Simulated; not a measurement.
GaIr$_{3}$C:
```xyz
5
Lattice="4.0618 0.0000 0.0000 0.0000 4.0618 0.0000 0.0000 0.0000 4.0618" Properties=species:S:1:pos:R:3 pbc="T T T"
Ga     0.0000     0.0000     0.0000
Ir     0.0000     2.0309     2.0309
Ir     2.0309     0.0000     2.0309
Ir     2.0309     2.0309     0.0000
C      2.0309     2.0309     2.0309
```

Relaxed with r²SCAN. Special points in fractions of this cell's reciprocal vectors: Γ (0.000, 0.000, 0.000); X (0.000, 0.500, 0.000); M (0.500, 0.500, 0.000); R (0.500, 0.500, 0.500).

Question: List the band energies nearest the Fermi level at these points for DFT-r²SCAN with PAW potentials.

Answer: In eV from the Fermi level; about four levels below and three above (degenerate sets whole), none deeper than 8.9 eV; points with the same levels are listed once.

```tsv
k	below	above
Γ	-2.39 -2.39 -2.39 -2.21 -2.21	0.15 0.18 0.18 0.18
X	-2.53 -2.53 -2.35 -1.68	0.18 0.21 0.21
M	-2.54 -2.18 -1.55 -1.15	0.63 0.63 1.54
R	-1.66 -1.66 -0.10 -0.10 -0.10	1.22 2.39 2.39 2.39
```

Space group Pm-3m (anti-perovskite). The start of the workflow was typed in or built on a structure type; neither database checked (COD, Materials Project) lists it. Its standing as an ambient phase is unchecked. The cell was relaxed with r²SCAN under the symmetry of its start; its stability against distortions is not shown here. The run is not spin-polarised. Its formation energy is positive at this level, so the cell may be metastable or incomplete. Spin–orbit coupling is left out wherever it is not named.

Potentials: the earlier of the program's two PAW sets. The files were generated under PBE; for other functionals the program regenerates the frozen cores, and for LDA and PBEsol the local potential too.
